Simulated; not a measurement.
BPO4:
```xyz
6
Lattice="-2.2178 2.2178 3.3539 2.2178 -2.2178 3.3539 2.2178 2.2178 -3.3539" Properties=species:S:1:pos:R:3 pbc="T T T"
B      2.2178     0.0000     1.6769
P      0.0000     0.0000     0.0000
O      1.1482     0.5881     0.8515
O      0.5881     3.2874    -0.8515
O      1.0696     1.6297     4.2054
O      1.6297    -1.0696     2.5023
```

Relaxed with PBE. Special points in fractions of this cell's reciprocal vectors: Γ (0.000, 0.000, 0.000); X (0.000, 0.000, 0.500); P (0.250, 0.250, 0.250); N (0.000, 0.500, 0.000); M (0.500, 0.500, -0.500); S (0.359, 0.641, -0.359); S0 (-0.359, 0.359, 0.359); R (-0.219, 0.219, 0.500); G (0.500, 0.500, -0.219).

Problem. List the band energies nearest the valence-band maximum at these points for plane-wave PAW PBE.

Solution. In eV from the valence-band maximum; about four levels below and three above (degenerate sets whole), none deeper than 8.9 eV; points with the same levels are listed once.

| k | below | above |
|---|---|---|
| Γ | -1.21 -1.21 -1.08 -0.15 -0.15 | 7.26 8.51 10.44 10.44 |
| X | -0.91 -0.55 -0.12 -0.12 | 9.20 9.76 9.84 |
| P | -1.04 -0.55 -0.27 -0.25 | 9.23 9.49 9.93 |
| N | -1.42 -0.70 -0.34 -0.03 | 8.80 9.55 10.05 |
| M | -2.03 -1.84 0.00 0.00 | 9.66 9.66 9.76 |
| S | -1.34 -1.22 -0.26 -0.09 | 9.17 9.41 10.09 |
| R | -1.03 -0.77 -0.29 -0.16 | 9.24 9.59 9.90 |

Space group I-4. The workflow started from a Materials Project entry (that database holds measured and hypothetical structures alike); the Crystallography Open Database files this formula in space group No. 82, but the cells were not matched. Whether it is the stable phase at ambient conditions was not checked. The cell was relaxed with PBE under the symmetry of its start; whether a distortion lowers the energy is not shown.

Potentials: the later of the program's two PAW sets.
